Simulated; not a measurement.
LiF (rock salt, space group No. 225) at seven volumes, plane-wave PAW LDA, scaled uniformly. One row is withheld.

```
V (Å³/atom)  P (GPa)  gap on the k-mesh (eV)
-----------  -------  ----------------------
6.796              ?                       ?
7.020           6.10                   10.34
7.244           2.79                   10.01
7.468          -0.03                    9.69
7.692          -2.44                    9.40
7.916          -4.49                    9.13
8.140          -6.25                    8.87
```

Question: Fit the shown pressures and predict the withheld one.

Answer: P = (3/2)B₀(x^(7/2) − x^(5/2))[1 + (3/4)(B′ − 4)(x − 1)] with x = (V₀/V)^(2/3). Least squares on the six rows gives V₀ = 7.465 Å³/atom, B₀ = 86.9 GPa, B′ = 4.29. At V = 6.796, x = 1.0646 and P = 9.98 GPa. The run itself gave 9.98 GPa.

Question: Do the same for the gap.

Answer: A parabola in y = ln(V/V₀) gives E_g = 9.70 + (-10.1)y + (6)y² eV; at y = -0.0939 that is 10.70 eV. The run gave 10.70 eV.

Space group Fm-3m (rock salt). Symmetry was held in the LDA relaxation; phonons on a q-mesh show no instability.

Potentials: the later of the program's two PAW sets.
